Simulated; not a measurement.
AlGe2N:
```yaml
crystal:
  lattice:
    - [1.81167, 1.04597, 6.24316]
    - [-1.81167, 1.04597, 6.24316]
    - [0.00000, -2.09193, 6.24316]
  atoms:
    - { symbol: Al, position: [0.02304, 0.02304, 0.02304] }
    - { symbol: N, position: [0.12391, 0.12391, 0.12391] }
    - { symbol: Ge, position: [0.48458, 0.48458, 0.48458] }
    - { symbol: Ge, position: [0.61851, 0.61851, 0.61851] }
```

Relaxed with PBE. Special points in fractions of this cell's reciprocal vectors: Γ (0.000, 0.000, 0.000); T (0.500, 0.500, 0.500); H2 (0.815, 0.185, 0.500); H0 (0.500, -0.185, 0.185); L (0.500, 0.000, 0.000); S0 (0.343, -0.343, 0.000); S2 (0.657, 0.000, 0.343); F (0.500, 0.000, 0.500).

Question: List the band energies nearest the Fermi level at these points for plane-wave PAW PBE.

Answer: In eV from the Fermi level; about four levels below and three above (degenerate sets whole), none deeper than 8.9 eV; points with the same levels are listed once.

```tsv
k	below	above
Γ	-3.69 -3.69 -3.61 -1.93	2.03 2.03 3.64
T	-4.71 -3.68 -3.68 -1.51	1.71 1.71 1.88
H2	-5.34 -3.64 -3.22 -2.46	1.49 1.67 2.28
L	-4.70 -4.64 -3.96 -0.07	0.03 2.44 3.12
S0	-5.39 -3.59 -3.37 -2.48	1.45 1.77 2.66
F	-4.73 -3.66 -2.20 -0.89	0.19 0.56 2.76
```

Space group R3m. The start of the workflow was typed in or built on a structure type; neither database checked (COD, Materials Project) lists it. Whether it is the stable phase at ambient conditions was not checked. The cell was relaxed with PBE under the symmetry of its start; whether a distortion lowers the energy is not shown. The volume moved by 20 % from the start of the relaxation. Its formation energy is positive at this level, so the cell may be metastable or incomplete. Spin–orbit coupling is left out wherever it is not named.

Potentials: the earlier of the program's two PAW sets.
